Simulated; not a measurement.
TiC (rock salt, Fm-3m) at seven volumes, plane-wave PAW LDA, scaled uniformly. One row is withheld.

```tsv
V (Å³/atom)	P (GPa)
8.799	32.09
9.089	19.73
9.379	9.11
9.669	-0.02
9.959	-7.88
10.249	?
10.539	-20.46
```

Task: Fit the shown pressures and predict the withheld one.

Result: Third-order Birch–Murnaghan: P = (3/2)B₀(x^(7/2) − x^(5/2))[1 + (3/4)(B′ − 4)(x − 1)] with x = (V₀/V)^(2/3). Least squares on the six rows gives V₀ = 9.668 Å³/atom, B₀ = 282.0 GPa, B′ = 4.00. At V = 10.249, x = 0.9618 and P = -14.65 GPa. The run itself gave -14.64 GPa.

The LDA relaxation kept the symmetry of its start. The run is not spin-polarised.

Potentials: the earlier of the program's two PAW sets. The files were generated under PBE; for other functionals the program regenerates the frozen cores, and for LDA and PBEsol the local potential too.
